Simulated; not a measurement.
A: InAgTe$_{2}$ (chalcopyrite), a = b = 6.569 Å, c = 13.003 Å, α = β = γ = 90.00°
B: FeS₂ (marcasite type, space group Pnnm), a = 4.439 Å, b = 5.410 Å, c = 3.390 Å, α = 90.00°, β = 90.00°, γ = 90.00°
C: BeO (wurtzite), a = 2.7118 Å, b = 2.7118 Å, c = 4.4046 Å, α = 90.00°, β = 90.00°, γ = 120.00°

Scan: energy against volume (even scaling of the relaxed cell, symmetry kept). All come from one method, each on a k mesh of its own. All were relaxed with their symmetry unable to fall. FeS2 is run without spin polarisation. Relaxed FeS2 has the space group of a phase filed in the COD or a table of measured cells, and wasn't matched to it further. Spin-orbit coupling is left out.

Problem. Put the candidates in order of bulk modulus at fixed cell shape (fitted), lowest first, for PBE (plane waves to 420 eV, PAW, scalar-relativistic).

Solution. A (36.6 GPa), B (150 GPa), C (209 GPa)

(A scan under strain: stresses follow from slopes of the energy per volume, elastic moduli from its curvatures.)
